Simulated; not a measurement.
SnGe:
```yaml
crystal:
  lattice:
    - [4.43907, 0.00000, 0.00000]
    - [-2.21953, 3.84434, 0.00000]
    - [0.00000, 0.00000, 9.51745]
  atoms:
    - { symbol: Sn, position: [0.49943, 0.00000, 0.66667] }
    - { symbol: Sn, position: [0.00000, 0.49943, 0.33333] }
    - { symbol: Sn, position: [0.50057, 0.50057, 0.00000] }
    - { symbol: Ge, position: [0.49947, 0.00000, 0.16667] }
    - { symbol: Ge, position: [0.00000, 0.49947, 0.83333] }
    - { symbol: Ge, position: [0.50053, 0.50053, 0.50000] }
```

Relaxed with PBE. Special points in fractions of this cell's reciprocal vectors: Γ (0.000, 0.000, 0.000); M (0.500, 0.000, 0.000); K (0.333, 0.333, 0.000); A (0.000, 0.000, 0.500); L (0.500, 0.000, 0.500); H (0.333, 0.333, 0.500).

Problem. List the band energies nearest the Fermi level at these points for the unnamed program at the PBE level (PAW).

Solution. In eV from the Fermi level; about four levels below and three above (degenerate sets whole), none deeper than 8.9 eV; points with the same levels are listed once.

| k | below | above |
|---|---|---|
| Γ | -0.75 -0.75 -0.18 -0.18 -0.04 | 0.70 1.10 1.10 |
| M | -1.27 -1.18 -0.99 -0.11 | 0.61 1.23 1.60 |
| K | -1.61 -1.13 -1.13 -0.36 | 2.09 2.09 4.17 4.17 |
| A | -1.90 -1.90 -0.16 -0.16 | 0.00 0.03 0.96 |
| L | -1.78 -1.75 -1.69 -1.67 | 1.07 1.53 2.42 |
| H | -3.06 -3.06 -1.24 -1.14 | 2.07 2.07 2.56 |

Space group P6_222. A made-up cell: these elements were put on the sites of a structure type; neither database checked (COD, Materials Project) lists it. Its standing as an ambient phase is unchecked. Symmetry was held in the PBE relaxation; whether a distortion lowers the energy is not shown. Point labels and valley counts follow the cell and symmetry of the run, lower than the named group. Spin–orbit coupling is left out wherever it is not named.

Potentials: the later of the program's two PAW sets.
